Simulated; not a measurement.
V₂NS₂:
```
CELL_PARAMETERS angstrom
      3.07204     0.00000     0.00000
     -1.53602     2.66047     0.00000
      0.00000     0.00000    37.00000
ATOMIC_POSITIONS crystal
  S  0.33333 0.66667 0.42929
  V  0.66667 0.33333 0.47180
  N  0.00000 0.00000 0.50000
  V  0.33333 0.66667 0.52820
  S  0.66667 0.33333 0.57071
```
Free-standing layer in the xy plane with vacuum along z and no interaction between images.

Relaxed with PBE.

Task: Decompose the optical modes at Γ and say which are infrared and Raman allowed.

Result: Point group -3m: 2A1g + 2A2u + 2Eg + 2Eu. Infrared: A2u, Eu. Raman: A1g, Eg.

Task: Assign frequencies (DFPT, plane-wave PAW PBE).

Result: Eg 152, A1g 235, Eu 261, Eg 267, A2u 370, A1g 429, A2u 490, Eu 560 cm⁻¹.

Space group P-3m1 (M2XT2 MXene (fcc sites)-type). The layer was typed in or built on a layer type; whether it exists free-standing was not checked. The PBE relaxation kept the symmetry of its start; its stability against distortions is not shown here. The workflow began spin-polarised and lost its moments. As this level gives no gap, phonon frequencies hold no LO–TO term and depend on the k-mesh and smearing (Fermi–Dirac, 0.1 eV here).

Potentials: the later of the program's two PAW sets.
